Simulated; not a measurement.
Input file for the program:

Input:
```yaml
crystal:
  lattice:
    - [5.0815310987, 0.0, 0.0]
    - [0.0, 5.0815310987, 0.0]
    - [0.0, 0.0, 3.4435761171]
  atoms:
    - { symbol: Pb, position: [0.0, 0.0, 0.0] }
    - { symbol: Pb, position: [0.5, 0.5, 0.5] }
    - { symbol: O, position: [0.3079507833, 0.3079507833, 0.0] }
    - { symbol: O, position: [0.6920492167, 0.6920492167, 0.0] }
    - { symbol: O, position: [0.1920492167, 0.8079507833, 0.5] }
    - { symbol: O, position: [0.8079507833, 0.1920492167, 0.5] }
kpoints:
  mp_grid: { grid: [8, 8, 12] }
  band_path:
    path:
      - [[0.0, 0.0, 0.0], [0.0, 0.5, 0.0], [0.5, 0.5, 0.0], [0.0, 0.0, 0.0], [0.0, 0.0, 0.5], [0.0, 0.5, 0.5], [0.5, 0.5, 0.5], [0.0, 0.0, 0.5]]  # Γ-X-M-Γ-Z-R-A-Z
      - [[0.0, 0.5, 0.0], [0.0, 0.5, 0.5]]  # X-R
      - [[0.5, 0.5, 0.0], [0.5, 0.5, 0.5]]  # M-A
    npoints: 12
basis: { xc_grid: 2 }
hamiltonian:
  xc: pbe
  pseudopotentials: { kind: paw }
scf:
  n_extra_bands: 12
  convergence: { dr2_threshold: 0.0000000001 }
  occupations: { method: gaussian, width: 0.05 }
checkpoint: { write: metal.run }
output:
  forces: true
  stress: true
  eigenvalues: true
  cutoff_correction: 700 eV
  dos:
    e_range: [-15.0, 12.0]
    de: 0.05
    nscf_kmesh: { grid: [12, 12, 18] }
    projected: { site_lists: { cell: [O, Pb] } }
```

Output (shortened):

```
Pseudopotential: Pb, paw, valence charge 14
Pseudopotential: O, paw, valence charge 6
Functional definition: PBE
Crystal: 6 atoms, lattice volume = 88.920 Å³
Basis set: ecut = 420 eV, 1747 PW (Γ), exchange–correlation on 72×72×48 points (8 copies of the dense FFT grid, shifted against one another)
Bands: 38, of which v1, the nominal top of the filled ones, is band 26 counted from 1 (25 counted from 0)
Symmetry: 16 space group operations
Space group: P42/mnm (ITA 136), of the structure as read, at distance tolerance 4.5e-5 Å
k-points: 105 of 768
SCF iter   1: F=—  HF=-26077.457866 eV  |F-HF|=—  |Δ(HF+E_count)|=         —  Δρ=3.61e-3  dr2=9.00e-3  ethr=1.77e-3  ⟨swp⟩=6.4  Hψ=18725  notcnv=0  defer=217
preconditioner: auto → Kerker (q_TF=auto, 2.495 Å⁻¹)
SCF iter   2: F=—  HF=-26077.458140 eV  |F-HF|=—  |Δ(HF+E_count)|=   2.74e-4  Δρ=1.50e-3  dr2=1.27e-3  ethr=1.73e-5  ⟨swp⟩=2.1  Hψ=7778  notcnv=0  defer=472
SCF iter   3: F=—  HF=-26077.458539 eV  |F-HF|=—  |Δ(HF+E_count)|=   3.98e-4  Δρ=7.10e-4  dr2=5.17e-4  ethr=2.44e-6  ⟨swp⟩=1.0  Hψ=3351  notcnv=0  defer=472
SCF iter   4: F=—  HF=-26077.458768 eV  |F-HF|=—  |Δ(HF+E_count)|=   2.30e-4  Δρ=2.06e-4  dr2=5.46e-5  ethr=9.95e-7  ⟨swp⟩=2.0  Hψ=4514  notcnv=0  defer=472
SCF iter   5: F=—  HF=-26077.458573 eV  |F-HF|=—  |Δ(HF+E_count)|=   1.95e-4  Δρ=5.35e-5  dr2=4.55e-6  ethr=1.05e-7  ⟨swp⟩=2.0  Hψ=4676  notcnv=0  defer=472
SCF iter   6: F=—  HF=-26077.458575 eV  |F-HF|=—  |Δ(HF+E_count)|=   1.72e-6  Δρ=2.12e-5  dr2=6.68e-7  ethr=8.76e-9  ⟨swp⟩=2.2  Hψ=5471  notcnv=0  defer=472
SCF iter   7: F=—  HF=-26077.458575 eV  |F-HF|=—  |Δ(HF+E_count)|=   4.00e-7  Δρ=5.74e-6  dr2=4.39e-8  ethr=1.28e-9  ⟨swp⟩=2.5  Hψ=5654  notcnv=0  defer=472
SCF iter   8: F=—  HF=-26077.458575 eV  |F-HF|=—  |Δ(HF+E_count)|=   5.70e-8  Δρ=2.33e-6  dr2=3.74e-9  ethr=8.45e-11  ⟨swp⟩=2.3  Hψ=5745  notcnv=0  defer=472
SCF iter  10: F=-26077.458575 eV  HF=-26077.458575 eV  |F-HF|=7.28e-12  |Δ(HF+E_count)|=  1.82e-10  Δρ=1.76e-7  dr2=2.30e-11  ethr=1.00e-12  ⟨swp⟩=11.6  Hψ=23329  notcnv=0
SCF 1 converged in 10 iterations: F = -26077.458575 eV  dr2 = 2.30e-11
NSCF: frozen V_eff on 111 k-points
NSCF: frozen V_eff on 280 k-points
SCF converged after 10 iterations
Free energy (F): -26077.458575 eV
Harris-Foulkes:  -26077.458575 eV  (|F-HF|=7.28e-12)
Internal energy: -26077.457628 eV  (E = F + TS)
E sigma→0 (E₀):  -26077.458102 eV
Entropy (-TS):   -0.000947 eV (-0.158 meV/atom)
Estimated correction to a cutoff of 700 eV: -0.027727 eV
Fermi energy:    7.274618 eV
--- Per-component energies (eV) ---
  E_band       = -117.315136
  E_kinetic    = 1276.374947
  E_local      = -3526.097199  (includes V_loc(G=0)·N_el)
  E_nonlocal   = 903.211946
  E_hartree    = 1352.847801
  E_xc         = -725.708684
  E_vxc        = -628.769387  (∫ρ·V_xc dr)
  E_paw        = -21465.959815  (= ΣΔE_a)
  E_vpaw       = -847.740585  (= ΣTr[D̂ρ^β])
  E_aug_tail   = 0.009472  (compensation charges beyond the density's cutoff)
  E_ewald      = -3892.136098
  E_smearing   = -0.000947  (= −TS)
  E_closure    = 0.000000  (closes the sum)
  Σ components = -26077.458575   (vs F -26077.458575, Δ=0.00e0)
  [band-id]    e_kinetic+e_local+e_nonlocal+2·e_hartree+e_vxc+e_vpaw+e_augmentation_tail = -117.315203   (vs E_band -117.315136, Δ=-6.71e-5)
--- Forces (eV/Å), atoms counted from 1 ---
  atom   1  Pb     0.00000000     0.00000000     0.00000000
  atom   2  Pb     0.00000000     0.00000000     0.00000000
  atom   3  O      0.00111387     0.00111387     0.00000000
  atom   4  O     -0.00111387    -0.00111387     0.00000000
  atom   5  O     -0.00111387     0.00111387     0.00000000
  atom   6  O      0.00111387    -0.00111387     0.00000000
  max |Σ_I F_I| component: 3.47e-18 eV/Å
--- Stress (GPa, compression-positive) ---
       -0.005112       0.000000       0.000000
        0.000000      -0.005112       0.000000
        0.000000       0.000000       0.003271
  P = ⅓ Tr σ = -0.0023 GPa (-0.023 kbar)
--- Band table (eV; the first three rows and the last of 105) ---
  k-point 0: bands = ["-10.6989", "-10.6603", "-9.1045", "-9.1045", "-8.2239", "-8.0699", "-8.0381", "-8.0381", "-7.8877", "-7.8019", "-7.7692", "-7.7422", "-7.7422", "-5.8241", "-0.6266", "4.1231", "4.1508", "4.1508", "4.9674", "5.3584", "5.5786", "6.5535", …
  k-point 1: bands = ["-10.6484", "-10.6236", "-9.2705", "-9.2705", "-8.2135", "-8.0532", "-7.8839", "-7.8634", "-7.8634", "-7.7995", "-7.7695", "-7.7233", "-7.7233", "-5.8723", "-0.6523", "4.1007", "4.2018", "4.2018", "4.2687", "5.3864", "5.7924", "6.3858", …
  k-point 2: bands = ["-10.5198", "-10.5066", "-9.5794", "-9.5794", "-8.1805", "-8.0064", "-7.8732", "-7.7997", "-7.7997", "-7.7914", "-7.7707", "-7.4004", "-7.4004", "-6.0197", "-0.7065", "3.2708", "4.0549", "4.3399", "4.3399", "5.4692", "5.6938", "5.8817", …
  k-point 104: bands = ["-10.3164", "-10.3164", "-9.9287", "-9.9287", "-7.8884", "-7.8884", "-7.7933", "-7.7933", "-7.7451", "-7.7451", "-7.3666", "-7.3666", "-6.2556", "-6.2556", "-0.3901", "-0.3901", "3.5366", "3.5366", "5.3580", "5.3580", "5.3750", …
```

Cost: around 70 core-seconds (rough) on shared cores.

Space group P4_2/mnm (rutile). Symmetry was held in the PBE relaxation. Spin–orbit coupling is left out wherever it is not named.

Potentials: the later of the program's two PAW sets.

The program is a plane-wave DFT code.
